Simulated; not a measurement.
Input file for the program:

Input:
```yaml
crystal:
  lattice:
    - [0.0, 1.7773003916, 1.7773003916]
    - [1.7773003916, 0.0, 1.7773003916]
    - [1.7773003916, 1.7773003916, 0.0]
  atoms:
    - { symbol: C, position: [0.75, 0.75, 0.75] }
    - { symbol: C, position: [0.5, 0.5, 0.5] }
kpoints:
  mp_grid: { grid: [13, 13, 13] }
  band_path:
    path:
      - [[0.0, 0.0, 0.0], [0.5, 0.0, 0.5], [0.625, 0.25, 0.625]]  # Γ-X-U
      - [[0.375, 0.375, 0.75], [0.0, 0.0, 0.0], [0.5, 0.5, 0.5], [0.5, 0.25, 0.75], [0.5, 0.0, 0.5]]  # K-Γ-L-W-X
      - [VBM, CBM]
    npoints: 18
hamiltonian:
  xc: r2scan
  dispersion: d4
  pseudopotentials: { kind: paw }
scf:
  n_extra_bands: 8
  convergence: { dr2_threshold: 0.0000000001 }
  occupations: { method: fixed }
checkpoint: { write: static.run }
output:
  forces: true
  stress: true
  eigenvalues: true
  cutoff_correction: 700 eV
  dos:
    e_range: [-15.0, 12.0]
    de: 0.05
    nscf_kmesh: { grid: [20, 20, 20] }
    projected: { site_lists: { cell: [C] } }
```

Output (shortened):

```
Pseudopotential: C, paw, valence charge 4
Functional definition: r2SCAN
Crystal: 2 atoms, lattice volume = 11.228 Å³
Basis set: ecut = 500 eV, 283 PW (Γ), exchange–correlation on 80×80×80 points (64 copies of the dense FFT grid, shifted against one another)
Bands: 12, of which v1, the nominal top of the filled ones, is band 4 counted from 1 (3 counted from 0)
Symmetry: 48 space group operations
Space group: Fd-3m (ITA 227), of the structure as read, at distance tolerance 2.2e-5 Å
k-points: 84 of 2197
SCF iter   1: F=—  HF=-503.232552 eV  |F-HF|=—  |Δ(HF+E_count)|=         —  Δρ=8.88e-3  dr2=2.40e-3  dr2_τ=3.93e-1  ethr=1.77e-3  ⟨swp⟩=4.0  Hψ=4998  notcnv=0  defer=457
preconditioner: auto → none
SCF iter   2: F=—  HF=-503.289240 eV  |F-HF|=—  |Δ(HF+E_count)|=   5.67e-2  Δρ=5.58e-3  dr2=9.64e-4  dr2_τ=5.90e-5  ethr=3.00e-5  ⟨swp⟩=2.5  Hψ=2245  notcnv=0  defer=497
SCF iter   3: F=—  HF=-503.289269 eV  |F-HF|=—  |Δ(HF+E_count)|=   2.90e-5  Δρ=1.81e-3  dr2=1.10e-4  dr2_τ=1.59e-5  ethr=1.21e-5  ⟨swp⟩=3.0  Hψ=1186  notcnv=0  defer=501
SCF iter   4: F=—  HF=-503.289300 eV  |F-HF|=—  |Δ(HF+E_count)|=   3.09e-5  Δρ=3.47e-4  dr2=4.01e-6  dr2_τ=2.71e-7  ethr=1.37e-6  ⟨swp⟩=1.5  Hψ=847  notcnv=0  defer=313
SCF iter   5: F=—  HF=-503.289302 eV  |F-HF|=—  |Δ(HF+E_count)|=   2.64e-6  Δρ=8.53e-5  dr2=2.46e-7  dr2_τ=2.80e-8  ethr=5.01e-8  ⟨swp⟩=1.3  Hψ=825  notcnv=0  defer=257
SCF iter   6: F=—  HF=-503.289302 eV  |F-HF|=—  |Δ(HF+E_count)|=   2.21e-7  Δρ=5.06e-6  dr2=8.10e-10  dr2_τ=1.33e-10  ethr=3.08e-9  ⟨swp⟩=2.2  Hψ=1082  notcnv=0  defer=257
SCF iter   7: F=-503.289302 eV  HF=-503.289302 eV  |F-HF|=9.55e-12  |Δ(HF+E_count)|=  8.06e-10  Δρ=6.72e-7  dr2=1.49e-11  dr2_τ=2.40e-12  ethr=1.25e-12  ⟨swp⟩=9.3  Hψ=5183  notcnv=0
SCF 1 converged in 7 iterations: F = -503.289302 eV  dr2 = 1.49e-11
NSCF: frozen V_eff on 16 k-points
NSCF: frozen V_eff on 16 k-points
NSCF: frozen V_eff on 16 k-points
NSCF: frozen V_eff on 6 k-points
NSCF: frozen V_eff on 7 k-points
NSCF: frozen V_eff on 4 k-points
NSCF: frozen V_eff on 7 k-points
NSCF: frozen V_eff on 4 k-points
NSCF: frozen V_eff on 7 k-points
NSCF: frozen V_eff on 2 k-points
NSCF: frozen V_eff on 5 k-points
NSCF: frozen V_eff on 5 k-points
NSCF: frozen V_eff on 2 k-points
NSCF: frozen V_eff on 5 k-points
NSCF: frozen V_eff on 4 k-points
NSCF: frozen V_eff on 129 k-points
NSCF: frozen V_eff on 256 k-points
SCF converged after 7 iterations
Free energy (F): -503.289302 eV
Harris-Foulkes:  -503.289302 eV  (|F-HF|=9.55e-12)
Internal energy: -503.289302 eV  (E = F + TS)
E sigma→0 (E₀):  -503.289302 eV
Estimated correction to a cutoff of 700 eV: -0.003917 eV
Fermi energy:    13.474040 eV
--- Per-component energies (eV) ---
  E_band       = 31.231720
  E_kinetic    = 184.859184
  E_local      = -120.412695  (includes V_loc(G=0)·N_el)
  E_nonlocal   = 52.647514
  E_hartree    = 26.541991
  E_xc         = -96.050713
  E_vxc        = -132.737069  (∫ρ·V_xc dr)
  E_paw        = -201.497236  (= ΣΔE_a)
  E_vpaw       = -13.212356  (= ΣTr[D̂ρ^β])
  E_aug_tail   = 0.000008  (compensation charges beyond the density's cutoff)
  E_vtau       = 7.003161  (kinetic-family band-sum trace: ∫τ·v_τ [+ j·A + Jᵃ·Aᵃ] dr)
  E_ewald      = -349.149677
  E_disp       = -0.178132  (pairwise vdW)
  E_core_change = -0.049547  (= ΣΔE_core)
  E_smearing   =  0.000000  (= −TS)
  E_closure    = 0.000000  (closes the sum)
  Σ components = -503.289302   (vs F -503.289302, Δ=0.00e0)
  [band-id]    e_kinetic+e_local+e_nonlocal+2·e_hartree+e_vxc+e_vpaw+e_augmentation_tail+e_vtau = 31.231729   (vs E_band 31.231720, Δ=8.18e-6)
--- Forces (eV/Å), atoms counted from 1 ---
  atom   1  C      0.00000000     0.00000000     0.00000000
  atom   2  C      0.00000000     0.00000000     0.00000000
  max |Σ_I F_I| component: 1.11e-16 eV/Å
--- Stress (GPa, compression-positive) ---
        0.004785       0.000000       0.000000
        0.000000       0.004785       0.000000
        0.000000       0.000000       0.004785
  P = ⅓ Tr σ = 0.0048 GPa (0.048 kbar)
--- Band table (eV; the first three rows and the last of 84) ---
  k-point 0: bands = ["-9.3404", "13.4740", "13.4740", "13.4740", "19.3831", "19.3831", "19.3831", "27.4921", "33.9691", "40.9175", "40.9175", "42.4012"]
  k-point 1: bands = ["-9.1682", "12.3261", "13.1746", "13.1746", "19.7760", "19.7760", "20.0622", "27.6621", "34.2690", "39.0334", "39.0334", "41.7542"]
  k-point 2: bands = ["-8.6532", "9.8989", "12.5006", "12.5006", "20.6644", "20.6644", "21.1482", "28.1565", "34.9348", "37.3990", "37.3990", "40.7641"]
  k-point 83: bands = ["-0.2265", "1.3105", "4.3404", "5.3681", "24.3398", "24.4020", "26.2706", "27.7225", "35.1941", "37.1030", "44.3743", "46.4203"]
```

Cost: roughly 9 core-seconds on shared cores.

Symmetry was held in the r²SCAN+D4 relaxation.

Potentials: the later of the program's two PAW sets.

The program is a plane-wave DFT code.
